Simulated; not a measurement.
## Al started on a Hf site next to an O vacancy in orthorhombic Pca2_1 HfO2, 95 atoms, charge +1

Computed with DFT, PBEsol, PAW, plane waves.

The input as it was run:

```yaml
crystal:
  lattice:
    - [10.456577, 0.000000, 0.000000]
    - [0.000000, 10.034553, 0.000000]
    - [0.000000, 0.000000, 10.083143]
  atoms:
    - { symbol: Hf, position: [0.013760, 0.136853, 0.123377] }
    - { symbol: Hf, position: [0.015032, 0.136274, 0.619447] }
    - { symbol: Hf, position: [0.016144, 0.634511, 0.123913] }
    - { symbol: Hf, position: [0.017762, 0.635389, 0.621482] }
    - { symbol: Hf, position: [0.518247, 0.131013, 0.128031] }
    - { symbol: Hf, position: [0.513714, 0.135429, 0.622083] }
    - { symbol: Hf, position: [0.515577, 0.634776, 0.123986] }
    - { symbol: Hf, position: [0.482560, 0.366176, 0.374533] }
    - { symbol: Hf, position: [0.482358, 0.365073, 0.872783] }
    - { symbol: Hf, position: [0.483282, 0.868954, 0.372187] }
    - { symbol: Hf, position: [0.482705, 0.865918, 0.874303] }
    - { symbol: Hf, position: [0.981712, 0.363048, 0.372858] }
    - { symbol: Hf, position: [0.982799, 0.367450, 0.874811] }
    - { symbol: Hf, position: [0.983535, 0.869697, 0.374120] }
    - { symbol: Hf, position: [0.981595, 0.865016, 0.875458] }
    - { symbol: Hf, position: [0.265514, 0.364520, 0.123503] }
    - { symbol: Hf, position: [0.265665, 0.367639, 0.625893] }
    - { symbol: Hf, position: [0.266900, 0.865839, 0.123235] }
    - { symbol: Hf, position: [0.265237, 0.864957, 0.620613] }
    - { symbol: Hf, position: [0.766589, 0.368528, 0.121421] }
    - { symbol: Hf, position: [0.765829, 0.364803, 0.621803] }
    - { symbol: Hf, position: [0.768939, 0.866331, 0.123046] }
    - { symbol: Hf, position: [0.766541, 0.865641, 0.623863] }
    - { symbol: Hf, position: [0.235514, 0.132106, 0.374984] }
    - { symbol: Hf, position: [0.232227, 0.129758, 0.873606] }
    - { symbol: Hf, position: [0.233932, 0.632765, 0.373720] }
    - { symbol: Hf, position: [0.236638, 0.634789, 0.876289] }
    - { symbol: Hf, position: [0.733507, 0.127532, 0.376760] }
    - { symbol: Hf, position: [0.736256, 0.134814, 0.873197] }
    - { symbol: Hf, position: [0.734524, 0.633389, 0.376203] }
    - { symbol: Hf, position: [0.732939, 0.635389, 0.874366] }
    - { symbol: Al, position: [0.516680, 0.636360, 0.627226] }
    - { symbol: O, position: [0.183814, 0.037524, 0.054010] }
    - { symbol: O, position: [0.185018, 0.032840, 0.556276] }
    - { symbol: O, position: [0.183830, 0.535837, 0.054442] }
    - { symbol: O, position: [0.183217, 0.535532, 0.557636] }
    - { symbol: O, position: [0.682555, 0.034737, 0.053892] }
    - { symbol: O, position: [0.679366, 0.037133, 0.556445] }
    - { symbol: O, position: [0.685219, 0.532997, 0.053587] }
    - { symbol: O, position: [0.684432, 0.540150, 0.554667] }
    - { symbol: O, position: [0.316661, 0.468534, 0.306704] }
    - { symbol: O, position: [0.314216, 0.466346, 0.804569] }
    - { symbol: O, position: [0.316408, 0.962511, 0.305764] }
    - { symbol: O, position: [0.316622, 0.960917, 0.806397] }
    - { symbol: O, position: [0.813303, 0.468108, 0.301788] }
    - { symbol: O, position: [0.815190, 0.464700, 0.801555] }
    - { symbol: O, position: [0.817295, 0.968342, 0.302810] }
    - { symbol: O, position: [0.814701, 0.963960, 0.801660] }
    - { symbol: O, position: [0.429911, 0.464601, 0.056699] }
    - { symbol: O, position: [0.434113, 0.965842, 0.057792] }
    - { symbol: O, position: [0.435309, 0.965572, 0.556351] }
    - { symbol: O, position: [0.933106, 0.463271, 0.055197] }
    - { symbol: O, position: [0.931844, 0.462671, 0.555380] }
    - { symbol: O, position: [0.933339, 0.963954, 0.054680] }
    - { symbol: O, position: [0.931857, 0.963894, 0.558028] }
    - { symbol: O, position: [0.065979, 0.039660, 0.305481] }
    - { symbol: O, position: [0.061896, 0.034678, 0.802962] }
    - { symbol: O, position: [0.065824, 0.531893, 0.305848] }
    - { symbol: O, position: [0.067096, 0.536855, 0.806126] }
    - { symbol: O, position: [0.569086, 0.035933, 0.301776] }
    - { symbol: O, position: [0.565989, 0.036279, 0.805411] }
    - { symbol: O, position: [0.566250, 0.538416, 0.301425] }
    - { symbol: O, position: [0.567322, 0.533269, 0.803836] }
    - { symbol: O, position: [0.384241, 0.232388, 0.246763] }
    - { symbol: O, position: [0.386541, 0.232541, 0.748145] }
    - { symbol: O, position: [0.381842, 0.733119, 0.248877] }
    - { symbol: O, position: [0.382894, 0.729484, 0.747641] }
    - { symbol: O, position: [0.882708, 0.228368, 0.253104] }
    - { symbol: O, position: [0.887604, 0.230250, 0.748152] }
    - { symbol: O, position: [0.882912, 0.733106, 0.246355] }
    - { symbol: O, position: [0.886057, 0.728857, 0.748097] }
    - { symbol: O, position: [0.133332, 0.268864, 0.248864] }
    - { symbol: O, position: [0.136014, 0.269993, 0.748401] }
    - { symbol: O, position: [0.134821, 0.772826, 0.248031] }
    - { symbol: O, position: [0.135254, 0.774329, 0.748997] }
    - { symbol: O, position: [0.633172, 0.271976, 0.251785] }
    - { symbol: O, position: [0.632088, 0.271369, 0.748838] }
    - { symbol: O, position: [0.631812, 0.769279, 0.247950] }
    - { symbol: O, position: [0.632683, 0.766406, 0.748504] }
    - { symbol: O, position: [0.116878, 0.271881, 0.500709] }
    - { symbol: O, position: [0.119289, 0.272487, 0.001324] }
    - { symbol: O, position: [0.117278, 0.769732, 0.497242] }
    - { symbol: O, position: [0.115528, 0.767774, 0.998033] }
    - { symbol: O, position: [0.618749, 0.270392, 0.504189] }
    - { symbol: O, position: [0.616528, 0.270454, 0.001420] }
    - { symbol: O, position: [0.615200, 0.771764, 0.498824] }
    - { symbol: O, position: [0.618727, 0.769962, 0.001151] }
    - { symbol: O, position: [0.368895, 0.231700, 0.499671] }
    - { symbol: O, position: [0.367405, 0.229463, 0.000813] }
    - { symbol: O, position: [0.369534, 0.733757, 0.501109] }
    - { symbol: O, position: [0.366196, 0.730790, 0.000300] }
    - { symbol: O, position: [0.862914, 0.232547, 0.504856] }
    - { symbol: O, position: [0.866890, 0.231402, 0.999085] }
    - { symbol: O, position: [0.868161, 0.729301, 0.499137] }
    - { symbol: O, position: [0.868816, 0.729755, 0.996505] }
  symmetry: { detect: false }
kpoints:
  mp_grid: { grid: [1, 1, 1], shift: [0.25, 0.25, 0.25] }
hamiltonian:
  xc: pbesol
total_charge: 1
scf:
  occupations: { method: fermi_dirac, width: 0.01 }
relax:
  f_tol: 0.03
  max_steps: 80
  escape_saddle: false
  adjacent_minimum: "off"
output:
  forces: true
  eigenvalues: true
  populations: true
  charged_corrections: { epsilon: 28 }
```

Command:

```sh
dft run in.yaml --threads 4 --pin off --max-ram 61750MiB --runs-dir r --events-out ev --progress --plain --backend cuda --devices 0, --max-vram 37GiB
```

The program printed, less machine lines and repeats, with […] for rows cut from tables:

```
Pseudopotentials: kind: paw
Functional definition: PBEsol
  exchange = pbesol_x
  correlation = pbesol_c
Crystal: 95 atoms, lattice volume = 1057.995 Å³
Basis set: ecut = 420 eV, 20751 PW (Γ), exchange–correlation on 144×144×144 points (8 copies of the dense FFT grid, shifted against one another)
Bands: 712, of which v1, the nominal top of the filled ones, is band 593 counted from 1 (592 counted from 0)
Symmetry: 1 space group operations
k-points: 1
Non-local potential: Hf, projectors of the file, l = 0: 3, l = 1: 2, l = 2: 2, l = 3: 3
Non-local potential: Al, projectors of the file, l = 0: 2, l = 1: 2, l = 2: 1
[…]
Initial density: superposition of atomic densities (neutral atoms scaled as one to the charged cell's electrons: chi_scale 0, normalization atom), corrected by the library's trained network
Initial wavefunctions: pseudopotential atomic-orbital guess
Functional: x = pbesol(κ = 0.804, μ = 0.12345679012345678), c = pbesol(β = 0.046)
SCF iter   1: F=—  HF=-519583.284501 eV  |F-HF|=—  |Δ(HF+E_count)|=         —  Δρ=1.99e-2  dr2=6.88e0  ethr=1.77e-3  ⟨swp⟩=6.0  Hψ=2136  notcnv=0  defer=81
[…]
SCF iter   2: F=—  HF=-519581.822660 eV  |F-HF|=—  |Δ(HF+E_count)|=    1.46e0  Δρ=6.08e-3  dr2=1.53e0  ethr=5.80e-4  ⟨swp⟩=2.0  Hψ=924  notcnv=0  defer=115
[…]
SCF 1 converged in 9 iterations: F = -519581.371517 eV  dr2 = 3.39e-6
[…]
relax step   1: F+E_penalty+E_count = -519581.37151683 eV  Δ(F+E_penalty+E_count) = +0.000e0 eV  max|allowed force component| = 3.466e0 eV/Å  Δτ_max = 0.0000 Å  (9 SCF iters, dr2 threshold 2.25e-5 eV, accepted)
Initial density: handed on by an earlier stage of this run
Initial wavefunctions: those handed on with the density
[…]
[…]
SCF 2 converged in 7 iterations: F = -519584.299470 eV  dr2 = 2.06e-5
relax step   2: F+E_penalty+E_count = -519584.29947018 eV  Δ(F+E_penalty+E_count) = -2.928e0 eV  max|allowed force component| = 1.286e0 eV/Å  Δτ_max = 0.1948 Å  (7 SCF iters, dr2 threshold 1.00e-4 eV, accepted)
[…]
relax step   3: F+E_penalty+E_count = -519584.96828171 eV  Δ(F+E_penalty+E_count) = -6.688e-1 eV  max|allowed force component| = 9.308e-1 eV/Å  Δτ_max = 0.2000 Å  (6 SCF iters, dr2 threshold 1.00e-4 eV, accepted)
[…]
relax step   4: F+E_penalty+E_count = -519585.04643747 eV  Δ(F+E_penalty+E_count) = -7.816e-2 eV  max|allowed force component| = 1.228e0 eV/Å  Δτ_max = 0.2000 Å  (6 SCF iters, dr2 threshold 1.00e-4 eV, accepted)
[…]
relax step   5: F+E_penalty+E_count = -519585.31021993 eV  Δ(F+E_penalty+E_count) = -2.638e-1 eV  max|allowed force component| = 2.174e-1 eV/Å  Δτ_max = 0.0735 Å  (6 SCF iters, dr2 threshold 1.00e-4 eV, accepted)
[…]
SCF 6 converged in 7 iterations: F = -519585.328963 eV  dr2 = 5.23e-7
[…]
relax step   6: F+E_penalty+E_count = -519585.32896285 eV  Δ(F+E_penalty+E_count) = -1.874e-2 eV  max|allowed force component| = 7.105e-2 eV/Å  Δτ_max = 0.0302 Å  (7 SCF iters, dr2 threshold 2.95e-6 eV, accepted)
[…]
preconditioner: auto → Resta (q_TF=auto, 2.781 Å⁻¹)  ε∞=5.5  [insulator: Δε(μ)=4.009 eV  Ē_g=17.953 eV  σ=0.010 eV  W_gap=1.00  n_scr=388 (ndim 8)  ℏωp=38.3 eV  f_vac=0.046  D(μ)=0.00/eV (n_scr^D=0)  ε∞_Penn≈5.5]
[…]
SCF 7 converged in 7 iterations: F = -519585.330766 eV  dr2 = 5.90e-8
relax step   7: F+E_penalty+E_count = -519585.33076557 eV  Δ(F+E_penalty+E_count) = -1.803e-3 eV  max|allowed force component| = 3.456e-2 eV/Å  Δτ_max = 0.0127 Å  (7 SCF iters, accepted)
[…]
preconditioner: auto → Resta (q_TF=auto, 2.781 Å⁻¹)  ε∞=5.5  [insulator: Δε(μ)=4.012 eV  Ē_g=17.953 eV  σ=0.010 eV  W_gap=1.00  n_scr=388 (ndim 8)  ℏωp=38.3 eV  f_vac=0.046  D(μ)=0.00/eV (n_scr^D=0)  ε∞_Penn≈5.5]
[…]
SCF iter   5: F=—  HF=-519585.331223 eV  |F-HF|=—  |Δ(HF+E_count)|=   1.09e-7  Δρ=4.47e-6  dr2=2.75e-7  ethr=1.64e-10  ⟨swp⟩=2.0  Hψ=1193  notcnv=0  defer=112
SCF iter   6: F=-519585.331223 eV  HF=-519585.331223 eV  |F-HF|=1.47e-8  |Δ(HF+E_count)|=   5.27e-8  Δρ=2.27e-6  dr2=6.16e-8  ethr=8.43e-12  ⟨swp⟩=9.0  Hψ=2805  notcnv=0
SCF 8 converged in 6 iterations: F = -519585.331223 eV  dr2 = 6.16e-8
relax step   8: F+E_penalty+E_count = -519585.33122268 eV  Δ(F+E_penalty+E_count) = -4.571e-4 eV  max|allowed force component| = 7.794e-3 eV/Å  Δτ_max = 0.0038 Å  (6 SCF iters, accepted)
SCF converged after 6 iterations
Free energy (F): -519585.331223 eV
Harris-Foulkes:  -519585.331223 eV  (|F-HF|=1.47e-8)
Internal energy: -519585.331223 eV  (E = F + TS)
E sigma→0 (E₀):  -519585.331223 eV
Fermi energy:    16.497672 eV
--- Per-component energies (eV) ---
  E_band       = 681.570297
  E_kinetic    = 24113.034024
  E_local      = -188653.819949  (includes V_loc(G=0)·N_el)
  E_nonlocal   = -35301.125397
  E_hartree    = 86435.979882
  E_xc         = -13854.271031
  E_vxc        = -14162.576790  (∫ρ·V_xc dr)
  E_paw        = -221068.534558  (= ΣΔE_a)
  E_vpaw       = 41813.929381  (= ΣTr[D̂ρ^β])
  E_aug_tail   = 0.155391  (compensation charges beyond the density's cutoff)
  E_ewald      = -171297.775701
  E_core_change = 41.026116  (= ΣΔE_core)
  E_smearing   = -0.000000  (= −TS)
  E_closure    = -0.000000  (closes the sum)
  E_deformation_potential = 23.997130  (in the stress; not in F)
  Σ components = -519585.331223   (vs F -519585.331223, Δ=0.00e0)
--- Forces (eV/Å), atoms counted from 1 ---
  atom   1  Hf     0.00070449    -0.00003046    -0.00149272
  atom   2  Hf     0.00023700     0.00011586    -0.00094120
[…]
  atom  94  O      0.00094259     0.00095393     0.00062693
  atom  95  O     -0.00013946    -0.00039701    -0.00004707
  max |Σ_I F_I| component: 1.31e-4 eV/Å
--- Charged-cell corrections in eV (Makov–Payne, q = +1.000 e, ε = 28.000) ---
  F (periodic)     = -519585.331223  (uncorrected; the corrections below are reported, never added to it)
  E_corr1          = +0.071562  (monopole, q²α_M/2εL)
  F Makov-Payne    = -519585.259661  (F + E_corr1; no measured alignment; for a localised charge, not one spread in a band: unchecked)
--- Band table (eV) ---
  k-point 0: bands = ["-45.8430", "-45.8219", "-45.8160", "-45.7978", "-45.7938", "-45.7462", "-45.7238", "-45.7195", "-45.7190", "-45.7144", "-45.7113", "-45.6982", "-45.6934", "-45.6917", "-45.6791", "-45.6781", "-45.6719", "-45.6675", "-45.6669", "-45.6616", "-45.6593", "-45.6478", "-45.6410", "-45.6395", "-45.6364", "-45.6318", "-45.6303", "-45.6237", "-45.5570", "-45.5482", "-45.5120", "-14.9 …
--- Relaxed structure (8 steps of the walk, 8 accepted, 0 SCFs on fresh bases) ---
  F+E_penalty+E_count = -519585.33122268 eV   max|allowed force component| = 7.794e-3 eV/Å
  atoms:
    - { symbol: Hf, position: [0.016828958057949834, 0.1327292368263864, 0.12644270834224075] }
    - { symbol: Hf, position: [0.011192467555125213, 0.13065294340186193, 0.6252723942410993] }
    - { symbol: Hf, position: [0.0166978267344708, 0.6345977158008043, 0.12473212712308934] }
    - { symbol: Hf, position: [0.0173256657254488, 0.6345790610354195, 0.624518955927942] }
    - { symbol: Hf, position: [0.5166522941888075, 0.12899788776768178, 0.12026194546968044] }
    - { symbol: Hf, position: [0.5152843329729461, 0.1377736687386499, 0.6242155723204701] }
    - { symbol: Hf, position: [0.5159270939541409, 0.6332999349532242, 0.12293636244649496] }
    - { symbol: Hf, position: [0.4876347495266675, 0.3584944390052439, 0.35730579771795273] }
    - { symbol: Hf, position: [0.48518371989642517, 0.36863726889099374, 0.8737242411027304] }
    - { symbol: Hf, position: [0.48144556523033305, 0.8641401343586451, 0.375973311875854] }
    - { symbol: Hf, position: [0.4878382636166253, 0.8653136922733906, 0.8718631579780867] }
    - { symbol: Hf, position: [0.9804511646995931, 0.36725890264252586, 0.3745862213443269] }
    - { symbol: Hf, position: [0.9824157815059805, 0.3648475360718685, 0.8763124157672293] }
    - { symbol: Hf, position: [0.9824429272332295, 0.8638883541440034, 0.3727021299639803] }
    - { symbol: Hf, position: [0.9860917921483204, 0.8665292777275589, 0.8764778701189964] }
    - { symbol: Hf, position: [0.26430108408888386, 0.36535600389871764, 0.12416410709412608] }
    - { symbol: Hf, position: [0.2476525791461168, 0.3614404204421479, 0.6342298819803729] }
    - { symbol: Hf, position: [0.26748059309178185, 0.8645814182472433, 0.12128564079029777] }
    - { symbol: Hf, position: [0.2692906441043902, 0.8648262226663331, 0.6210808846234775] }
    - { symbol: Hf, position: [0.7672171103015816, 0.3656712596323923, 0.12445308958881054] }
    - { symbol: Hf, position: [0.7625997867979474, 0.37041030792061064, 0.6235394257451078] }
    - { symbol: Hf, position: [0.7659032414608066, 0.8655085263260309, 0.12707603389883035] }
    - { symbol: Hf, position: [0.7678506353487266, 0.8704874669286858, 0.6247026541807076] }
    - { symbol: Hf, position: [0.23324382768902566, 0.13155864044653326, 0.3773574616424256] }
    - { symbol: Hf, position: [0.23553365776354707, 0.12725876597872338, 0.8763921146889554] }
    - { symbol: Hf, position: [0.23413431030984502, 0.6346501674731391, 0.3706786243320223] }
    - { symbol: Hf, position: [0.2380535572237562, 0.6316571756785259, 0.8709138151796385] }
    - { symbol: Hf, position: [0.7325827446191073, 0.13218194121580895, 0.3742684507636939] }
    - { symbol: Hf, position: [0.7337831448869164, 0.13458631850254674, 0.8729795755308448] }
    - { symbol: Hf, position: [0.725230970759618, 0.6330872695038032, 0.3817084603984608] }
    - { symbol: Hf, position: [0.7394718972834917, 0.6310849780872996, 0.8815207298784624] }
    - { symbol: Al, position: [0.5518458894703864, 0.6557023502964264, 0.6565483994752876] }
    - { symbol: O, position: [0.18252273486608056, 0.033466662153607815, 0.05390566696564289] }
    - { symbol: O, position: [0.18441620967035063, 0.038876746775453525, 0.5565183111434825] }
    - { symbol: O, position: [0.18366023643971838, 0.5333588684331757, 0.04914170434147447] }
    - { symbol: O, position: [0.1919461887413978, 0.5330197683567337, 0.5507521414097107] }
    - { symbol: O, position: [0.6837741561808997, 0.03371733022244712, 0.05171069995617589] }
    - { symbol: O, position: [0.6829059436641225, 0.03854780468924696, 0.5545780621824007] }
    - { symbol: O, position: [0.68391989328728, 0.5342501909203301, 0.05680004408017632] }
    - { symbol: O, position: [0.6553622982290482, 0.5343523543724243, 0.5619315138715731] }
    - { symbol: O, position: [0.3204615091515546, 0.46549187628233246, 0.3040966010207192] }
    - { symbol: O, position: [0.3241956208179668, 0.46799226099932795, 0.7920904093798412] }
    - { symbol: O, position: [0.3159040536271915, 0.966753845763163, 0.29920831092532446] }
    - { symbol: O, position: [0.3191211960964195, 0.959854926222901, 0.8043204226127847] }
    - { symbol: O, position: [0.8107812042239394, 0.4641557686332765, 0.3090614735786224] }
    - { symbol: O, position: [0.8181630898405905, 0.46590628877787416, 0.8029343809108236] }
    - { symbol: O, position: [0.8166442266574849, 0.9653953797111945, 0.3050425124599087] }
    - { symbol: O, position: [0.8201064462159237, 0.9674254354975947, 0.8038099716712761] }
    - { symbol: O, position: [0.4329966939124866, 0.46396424800687935, 0.05344791946778662] }
    - { symbol: O, position: [0.4323804302413263, 0.9638947174123473, 0.049516683084308157] }
    - { symbol: O, position: [0.42750462410692425, 0.979381642214857, 0.5449701763559304] }
    - { symbol: O, position: [0.9319973520879171, 0.46613410445052583, 0.053286743796863593] }
    - { symbol: O, position: [0.9271699900918424, 0.47010325063035907, 0.5524951447348408] }
    - { symbol: O, position: [0.9339617436010386, 0.9635678580156012, 0.05700177758748807] }
    - { symbol: O, position: [0.933164043253777, 0.9643364408592814, 0.5518108944265472] }
    - { symbol: O, position: [0.06757747639225406, 0.03563775180555454, 0.30725512700494145] }
    - { symbol: O, position: [0.06815859838126004, 0.03195491847475639, 0.8031204569809124] }
    - { symbol: O, position: [0.06568465747958466, 0.5334749631734118, 0.30173599178452176] }
    - { symbol: O, position: [0.07296337120698501, 0.5268549813077699, 0.7972596756610101] }
    - { symbol: O, position: [0.5666704077406081, 0.03448171377419611, 0.30183849307183547] }
    - { symbol: O, position: [0.5678490303568685, 0.03586913536669362, 0.8000370408397238] }
    - { symbol: O, position: [0.5631199492093849, 0.5339004910973439, 0.30335601620530195] }
    - { symbol: O, position: [0.5681488566004327, 0.540116645296017, 0.8069861679899457] }
    - { symbol: O, position: [0.3830747054678473, 0.22559306226775694, 0.2476111827405307] }
    - { symbol: O, position: [0.37986318625133747, 0.22931748765732043, 0.7493175301056068] }
    - { symbol: O, position: [0.38290781355020204, 0.7306814308441079, 0.24309929652926346] }
    - { symbol: O, position: [0.40373956005072753, 0.7317978850495652, 0.732429952860863] }
    - { symbol: O, position: [0.8829386248502428, 0.2310033948722248, 0.2503535645463214] }
    - { symbol: O, position: [0.880892036994913, 0.23213674623008768, 0.749700545367188] }
    - { symbol: O, position: [0.8816350757944744, 0.7280038450454263, 0.2516094088447024] }
    - { symbol: O, position: [0.8910106375271675, 0.7308456987738791, 0.7518872851718049] }
    - { symbol: O, position: [0.1345603689143928, 0.2689882274926228, 0.2534646202870959] }
    - { symbol: O, position: [0.12891287864304526, 0.263665641656654, 0.7553539525868451] }
    - { symbol: O, position: [0.13228646417468548, 0.7707236918231543, 0.2479474871896563] }
    - { symbol: O, position: [0.14157169561002056, 0.7651805676128651, 0.748638004693074] }
    - { symbol: O, position: [0.6326191020138688, 0.2676732161374112, 0.24606884416541833] }
    - { symbol: O, position: [0.6316216185044774, 0.27321434269510414, 0.7488029955031626] }
    - { symbol: O, position: [0.6326456281404401, 0.7687042297653642, 0.25628457945465516] }
    - { symbol: O, position: [0.6466386442909186, 0.7708862884632135, 0.7585881851035179] }
    - { symbol: O, position: [0.10826223435477905, 0.2688824630636835, 0.5039742363676085] }
    - { symbol: O, position: [0.1163261304090121, 0.26868559282862653, 0.0021697157045065165] }
    - { symbol: O, position: [0.11158146807457356, 0.768064149158657, 0.49963140938914863] }
    - { symbol: O, position: [0.11877900377949954, 0.7674620888253747, 0.9980288173886009] }
    - { symbol: O, position: [0.6114252251121527, 0.27379284105496937, 0.4969091508704446] }
    - { symbol: O, position: [0.6173557251137617, 0.2694545337025458, -0.0014059809195732095] }
    - { symbol: O, position: [0.6092490743857352, 0.77135652814959, 0.5131631696719716] }
    - { symbol: O, position: [0.6178122129827286, 0.7702608095756261, 0.0045832560070278305] }
    - { symbol: O, position: [0.3661150500721573, 0.2655958662549161, 0.5013911558201707] }
    - { symbol: O, position: [0.36625228220159384, 0.23113683537980328, -0.0010947034631640289] }
    - { symbol: O, position: [0.3560516874832709, 0.7411543772208911, 0.48767150694241973] }
    - { symbol: O, position: [0.36907162693065243, 0.7289523655750084, -0.008020163687730977] }
    - { symbol: O, position: [0.8613492070130901, 0.23233850145740703, 0.5010734243058165] }
    - { symbol: O, position: [0.8669785969318616, 0.22911562996749427, 1.000537401493285] }
    - { symbol: O, position: [0.8611343255088241, 0.7301048602482132, 0.5022982545738784] }
    - { symbol: O, position: [0.8684615991028904, 0.7312081445705347, 1.0028528173522921] }
--- Löwdin populations: 95 sites ---
  site symbol       q [e]
     0     Hf     24.6038
     1     Hf     24.6069
[…]
    93      O      6.6405
    94      O      6.6271
  spilling = 0.002589 (of n_electrons = 1186.000000)
```

Absolute energies hang on the potentials; compare differences alone.

One k point and one spin start were run, so the state needn't be the lowest, and an added charge can sit in a band of the host.

Time: 62 s of wall time on one NVIDIA H100 with 4 processor threads, on a host shared with other runs; peak host memory 1.5 GiB.
